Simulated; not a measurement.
**AcC₂ (CaC2-type structure)**

The computed numbers are results of PBE, scalar-relativistic (no spin polarisation) in a plane-wave PAW code at 600 eV, Γ-centred 12×12×12 mesh, 0.05 eV Gaussian smearing. The datasets are the program's generated set soft_2.

```yaml
crystal:
  lattice:
    - [-2.04763, 2.04763, 3.39792]
    - [2.04763, -2.04763, 3.39792]
    - [2.04763, 2.04763, -3.39792]
  atoms:
    - { symbol: Ac, position: [0.00000, 0.00000, 0.00000] }
    - { symbol: C, position: [0.40464, 0.40464, 0.00000] }
    - { symbol: C, position: [0.59536, 0.59536, 0.00000] }
```

This is a trial structure made by placing the elements on a prototype's sites, so it needn't be the stable form.

The cell above was scaled in volume, and shape and atoms were relaxed at each volume within its symmetry. Energies are counted from the cell above.

| V (Å³/atom) | ΔE (meV/atom) | P from the stress (GPa) |
| --- | --- | --- |
| 17.951 | 16.26 | 5.27 |
| 18.236 | 8.35 | 3.67 |
| 18.616 | 2.00 | 1.73 |
| 18.996 | 0.00 | -0.01 |
| 19.376 | 1.87 | -1.55 |
| 19.755 | 7.20 | -2.93 |
| 20.325 | 20.90 | -4.73 |
| 20.895 | 40.48 | -6.23 |

**Question.** Do the energies and the pressures agree? Compare −ΔE/ΔV between neighbouring points (1 meV/Å³ = 0.1602 GPa) with the mean of their pressures.

**Answer.** 
| interval (Å³/atom) | −ΔE/ΔV (GPa) | mean P (GPa) |
| --- | --- | --- |
| 17.95 to 18.24 | 4.5 | 4.5 |
| 18.24 to 18.62 | 2.7 | 2.7 |
| 18.62 to 19.00 | 0.8 | 0.9 |
| 19.00 to 19.38 | -0.8 | -0.8 |
| 19.38 to 19.76 | -2.2 | -2.2 |
| 19.76 to 20.33 | -3.9 | -3.8 |
| 20.33 to 20.90 | -5.5 | -5.5 |
They differ by 0.03 GPa at most.

**Question.** What do the two routes give for V0, B0 and B0′?

**Answer.** A third-order Birch–Murnaghan fit of the energies: V0 = 18.99 Å³/atom, B0 = 82 GPa, B0′ = 4.6. A polynomial of P in ln V, with B = −dP/d ln V at P = 0: V0 = 18.99 Å³/atom, B0 = 82 GPa, B0′ = 4.7.

B0·V0 = 81.6 GPa × 18.99 Å³ = 9.68 eV/atom sets the scale: near the minimum ΔE ≈ ½ B0 V0 x², with x = V/V0 − 1, and a pressure of 0.8 GPa squeezes the volume by about 1 %. At the ends of the curve: x = −5.5 % predicts 14.6 meV/atom and the run gives 16.3; x = +10.0 % predicts 48.4 meV/atom and the run gives 40.5. Compression costs more and expansion less than the parabola says, since the crystal stiffens as it shrinks; B0′ measures that.

Spin–orbit coupling, which matters for such heavy elements, is left out. The cell is a metal with an odd number of electrons, and spin polarisation wasn't tried.

Wall times with 3 atoms in the input, where recorded: PBE fixed-volume relaxation (7 runs), 28 to 31 s each; PBE single point, 32 s. They ran on 2 threads of Intel Xeon 6975P-C (Granite Rapids). Launch command: `dft run input.yaml --threads 2 --pin off --max-ram 3072MiB --backend cpu --events-out ev --progress --plain --runs-dir out`. Each time covers all that its run computed. The hosts were shared with other jobs. The program was a development build.
